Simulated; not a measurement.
**CsCl-type RaTe**

The computed numbers are results of r²SCAN, scalar-relativistic (no spin polarisation) in a plane-wave PAW code at 600 eV, 6×6×6 k-mesh, Gaussian smearing of 0.05 eV. The datasets are the program's generated set soft_2.

```
Ra Te
1.0
     4.34546    0.00000    0.00000
     0.00000    4.34546    0.00000
     0.00000    0.00000    4.34546
Ra Te
1 1
Direct
  0.00000 0.00000 0.00000
  0.50000 0.50000 0.50000
```

This is a trial structure: the heavier alkaline earths' oxides and chalcogenides take the rock-salt structure.

Cell and atoms are those of this level's equilibrium.

The cell has space group Pm-3m (read at 0.01 Å). In it the stress is 0.00, 0.00, 0.00, 0.00, 0.00, 0.00 GPa and the largest force component 0.000 eV/Å. Each change below starts from this cell, without further relaxation. Stress is in GPa, positive in compression, in the order xx, yy, zz, yz, xz, xy; energies are counted from the cell above.

Q: One atom was moved along a Cartesian axis, and these forces appeared. Which atom, and about how far?
```
atom  Fx (eV/Å)      Fy     Fz
 Ra1      0.000  -0.023  0.000
 Te2      0.000   0.023  0.000
```

A: Atom 1 (Ra) is moved by 0.02 Å along y; the energy changes by 0.2 meV per cell. Moving the other atom the opposite way is the same thing.

Q: A single strain component, atoms carried along, gave the stress 0.10, 0.10, 0.80, 0.00, 0.00, 0.00. Which component, and about how large?

A: An engineering strain of -1 % in zz; the energy changes by 2.1 meV per cell.

Q: All atoms and the cell are disturbed at random:
```xyz
2
Lattice="4.2696 -0.0236 -0.0292 -0.0236 4.3808 0.0218 -0.0292 0.0218 4.3408" Properties=species:S:1:pos:R:3 pbc="T T T"
Ra   -0.0256   -0.0197   -0.0335
Te    2.1339    2.2092    2.2002
```
Give the energy change, the stress and the forces.

A: 13.9 meV per cell; stress 1.42, -0.37, 0.26, -0.05, 0.19, 0.14 GPa. The gap on the mesh goes from 1.61 eV to 1.45 eV.
```tsv
atom	Fx (eV/Å)	Fy	Fz
Ra1	0.077	0.049	0.088
Te2	-0.077	-0.049	-0.088
```

Kohn–Sham gaps of semilocal functionals lie under measured ones, often by a third or more. For elements this heavy, spin–orbit coupling would shift levels and gaps; it isn't included here.

Timing: 4 timed runs behind this (r2SCAN single point; inputs of 2 atoms) needed 6.5 to 27 s of wall time each, on 2 threads of Arm Neoverse V2. Launch command: `dft run input.yaml --threads 2 --pin off --max-ram 3072MiB --backend cpu --events-out ev --progress --plain --runs-dir out`. The hosts were shared, so the times are rough. The program was a development build.
